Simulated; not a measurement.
TiNi in space group Cmcm (No. 63; Ti on 4c, Ni on 4c) under volume change, plane-wave PAW PBEsol, shape and atoms relaxed at each volume.

```csv
V (Å³/atom),E − E(relaxed) (meV/atom),P (GPa)
12.087,63.9,18.50
12.485,?,?
12.884,6.4,5.25
13.282,0.0,0.01
13.681,5.8,-4.53
14.079,?,?
```

**Question.** What belongs in the gaps?

**Answer.** 
- 14.079, E − E(relaxed) (meV/atom): 22.0
- 14.079, P (GPa): -8.44
- 12.485, E − E(relaxed) (meV/atom): 26.9
- 12.485, P (GPa): 11.41

**Question.** What does a third-order Birch–Murnaghan fit give for V₀, B₀ and B′?

**Answer.** V₀ = 13.28 Å³/atom, B₀ = 163 GPa, B′ = 4.0.

The start of the workflow was typed in or built on a structure type; neither database checked (COD, Materials Project) lists it. COD files the formula under space group No. 11, 147, so this cell is another polymorph or a model. Its standing as an ambient phase is unchecked. Symmetry was held in the PBEsol relaxation; whether a distortion lowers the energy is not shown. The workflow began spin-polarised and lost its moments.

Potentials: the earlier of the program's two PAW sets. The files were generated under PBE; for other functionals the program regenerates the frozen cores, and for LDA and PBEsol the local potential too.
